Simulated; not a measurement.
A relaxation computed with an electronic-structure code, from input to last step.

```yaml
crystal:
  lattice:
    - [0.0, 2.7108189169, -2.7108189169]
    - [-5.4216378339, 0.0, 0.0]
    - [2.7108189169, 2.7108189169, 5.4216378339]
  atoms:
    - { symbol: Sc, position: [0.3333333333, 0.3333333333, 0.6666666667] }
    - { symbol: Ga, position: [0.0, 0.0, 0.0] }
    - { symbol: Ga, position: [0.6666666667, 0.6666666667, 0.3333333333] }
    - { symbol: As, position: [0.3333333333, 0.8333333333, 0.6666666667] }
    - { symbol: As, position: [1.0, 0.5, 1.0] }
    - { symbol: As, position: [0.6666666667, 0.1666666667, 0.3333333333] }
basis:
  ecutwfc: 420
kpoints:
  mp_grid: { grid: [10, 10, 10] }
hamiltonian:
  xc: pbe
scf:
  occupations: { method: gaussian, width: 0.1 }
output:
  forces: true
  stress: true
  eigenvalues: true
relax:
  adjacent_minimum: "off"
  f_tol: 0.015
  max_steps: 60
  cell: { stress_tol: 0.15 }
```

```bash
dft run input.yaml --threads 1 --pin off --max-ram 2560MiB --backend cpu --events-out ev --progress --plain --runs-dir out
```

The calculation used DFT PBE, scalar-relativistic, plane waves, PAW.

Of 6 frames 5 are shown, positions in Å and forces in eV/Å; the SCF threshold varies from step to step. Steps run on the plane waves of an earlier cell, with a Pulay correction in the pressure. The basis is chosen afresh for the last frame, the zero of the energies, and at times for earlier ones too; energy and pressure step there, also at an unchanged geometry.

```xyz
6
Lattice="0.0000 2.7108 -2.7108 -5.4216 0.0000 0.0000 2.7108 2.7108 5.4216" Properties=species:S:1:pos:R:3:forces:R:3 pbc="T T T" step=1 free_energy_over_end_meV_per_atom=9.34 pressure_GPa=1.94
Sc    0.0000    2.7108    2.7108    0.0000    0.0000    0.0000
Ga    0.0000    0.0000    0.0000    0.0000    0.0638    0.0638
Ga   -2.7108    2.7108    0.0000    0.0000   -0.0638   -0.0638
As   -2.7108    2.7108    2.7108    0.0000    0.0000    0.0000
As    0.0000    5.4216    2.7108    0.0000    0.3403    0.3403
As    0.0000    2.7108    0.0000    0.0000   -0.3403   -0.3403
6
Lattice="0.0000 2.7264 -2.7264 -5.5163 0.0000 0.0000 2.7582 2.7620 5.4884" Properties=species:S:1:pos:R:3:forces:R:3 pbc="T T T" step=2 free_energy_over_end_meV_per_atom=3.80 pressure_GPa=-1.28
Sc    0.0000    2.7501    2.7501    0.0000    0.0000    0.0000
Ga    0.0000   -0.0144   -0.0144    0.0000    0.0169    0.0169
Ga   -2.7582    2.7527    0.0263    0.0000   -0.0169   -0.0169
As   -2.7582    2.7501    2.7501    0.0000    0.0000    0.0000
As    0.0000    5.5621    2.8357    0.0000   -0.1617   -0.1617
As    0.0000    2.6646   -0.0618    0.0000    0.1617    0.1617
6
Lattice="0.0000 2.7013 -2.7013 -5.5054 0.0000 0.0000 2.7527 2.7562 5.4575" Properties=species:S:1:pos:R:3:forces:R:3 pbc="T T T" step=3 free_energy_over_end_meV_per_atom=0.48 pressure_GPa=-0.12
Sc    0.0000    2.7379    2.7379    0.0000    0.0000    0.0000
Ga    0.0000   -0.0044   -0.0044    0.0000    0.0056    0.0056
Ga   -2.7527    2.7240    0.0226    0.0000   -0.0056   -0.0056
As   -2.7527    2.7379    2.7379    0.0000    0.0000    0.0000
As    0.0000    5.5095    2.8082    0.0000   -0.0140   -0.0140
As    0.0000    2.6676   -0.0338    0.0000    0.0140    0.0140
6
Lattice="0.0000 2.6994 -2.6994 -5.5193 0.0000 0.0000 2.7596 2.7396 5.4390" Properties=species:S:1:pos:R:3:forces:R:3 pbc="T T T" step=4 free_energy_over_end_meV_per_atom=0.18 pressure_GPa=0.06
Sc    0.0000    2.7262    2.7262    0.0000    0.0000    0.0000
Ga    0.0000   -0.0023   -0.0023    0.0000    0.0052    0.0052
Ga   -2.7596    2.7152    0.0157    0.0000   -0.0052   -0.0052
As   -2.7596    2.7262    2.7262    0.0000    0.0000    0.0000
As    0.0000    5.4883    2.7888    0.0000    0.0099    0.0099
As    0.0000    2.6636   -0.0359    0.0000   -0.0099   -0.0099
6
Lattice="0.0000 2.6976 -2.6976 -5.5404 0.0000 0.0000 2.7702 2.7319 5.4295" Properties=species:S:1:pos:R:3:forces:R:3 pbc="T T T" step=6 free_energy_over_end_meV_per_atom=0.00 pressure_GPa=-0.02
Sc    0.0000    2.7204    2.7204    0.0000    0.0000    0.0000
Ga    0.0000   -0.0008   -0.0008    0.0000   -0.0016   -0.0016
Ga   -2.7702    2.7098    0.0122    0.0000    0.0016    0.0016
As   -2.7702    2.7204    2.7204    0.0000    0.0000    0.0000
As    0.0000    5.4808    2.7832    0.0000   -0.0014   -0.0014
As    0.0000    2.6577   -0.0399    0.0000    0.0014    0.0014
```

The run took 3.7 min on 1 thread of Intel(R) Xeon(R) 6975P-C (Granite Rapids), with other jobs on the host, peak memory 0.97 GiB.